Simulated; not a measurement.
# Two-dimensional Mo$_{2}$CTe$_{2}$, first-principles data

Mo₂CTe₂:
```
CELL_PARAMETERS angstrom
      3.27106     0.00000     0.00000
     -1.63553     2.83282     0.00000
      0.00000     0.00000    39.00000
ATOMIC_POSITIONS crystal
  Te 0.00000 0.00000 0.41813
  Mo 0.66667 0.33333 0.47076
  C  0.00000 0.00000 0.50000
  Mo 0.33333 0.66667 0.52924
  Te 0.00000 0.00000 0.58187
```
Free-standing layer in the xy plane with vacuum along z and no interaction between images.

Method: PBE in a plane-wave PAW code. Lattice and atoms are relaxed at this level; other levels are named.

**Structure**

| Quantity | Value |
|---|---|
| In-plane lattice | a = 3.271 Å |
| Distance between the outermost nuclei | 6.39 Å |

**Electronic structure**

| Quantity | Value |
|---|---|
| Electronic character | metallic |
| Work function | 3.89 eV |
| Gap with spin–orbit coupling | none |

**Phonons**

| Property | Result |
|---|---|
| Highest zone-centre frequency | 14.72 THz |
| Dynamical stability at Γ | no clearly imaginary mode |

Space group P-3m1 (M2XT2 MXene (hcp sites)-type). The layer was typed in or built on a layer type; whether it exists free-standing was not checked. Symmetry was held in the PBE relaxation. No spin polarisation was allowed. As this level gives no gap, phonon frequencies hold no LO–TO term and depend on the k-mesh and smearing (Fermi–Dirac, 0.1 eV here). Scalar-relativistic: spin–orbit coupling is off unless named, which matters more the heavier the elements.

Potentials: the later of the program's two PAW sets.
